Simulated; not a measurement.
# TiC: stiffness from a series of strains

```xyz
2
Lattice="0.0000 2.1640 2.1640 2.1640 0.0000 2.1640 2.1640 2.1640 0.0000" Properties=species:S:1:pos:R:3 pbc="T T T"
Ti    0.0000    0.0000    0.0000
C     2.1640    2.1640    2.1640
```

Atoms are numbered in the order listed.

The geometry is COD entry 9012564, unchecked; take it as a test cell.

Computed with an electronic-structure code, DFT, PBEsol, all-electron LAPW, scalar-relativistic.

Settings: a Γ-centred 16×16×16 k mesh, Fermi–Dirac smearing of 0.03 eV, basis error target 1 meV/atom, no spin polarisation.

The strain is applied along the Cartesian axes of the cell as listed (γ is the engineering shear, twice εxy = εyz = εzx). Fractional coordinates are held (clamped ions).

σ is the change of stress from the unstrained cell, whose pressure is -6.20 GPa (positive in compression); in σ tension is positive, so slopes are stress–strain coefficients at that pressure. In a metal the k mesh adds noise.

Only quantities that a quadratic follows smoothly over the whole series are listed; rougher ones are left out.

| γ | σxy (GPa) |
| --- | --- |
| -0.0300 | -4.77 |
| -0.0200 | -3.14 |
| 0.0000 | 0.00 |
| 0.0100 | 1.62 |
| 0.0200 | 3.37 |
| 0.0300 | 5.22 |

Question: Fit the series and read off the stiffness at zero strain.

Answer: Least-squares fits y = p0 + p1 x + p2 x² to the rows give σxy (GPa): p1 = 165, p2 = 280. So C44 (clamped ions) = 165 GPa.

Question: One run, at γ = -0.0100, is withheld. Predict its row.

Answer: The fits give -1.64; the run gave -1.54.

Timing: 7 timed runs behind this (inputs of 2 atoms) took 15 to 61 s of wall time each (median 26 s), on one thread of AMD EPYC 9R45 (Zen 5) or Arm Neoverse V1. Launch command: `dft run input.yaml --threads 1 --pin off --max-ram 3072MiB --backend cpu --events-out ev --progress --plain --runs-dir out`. The hosts were shared, and the program was a development build.
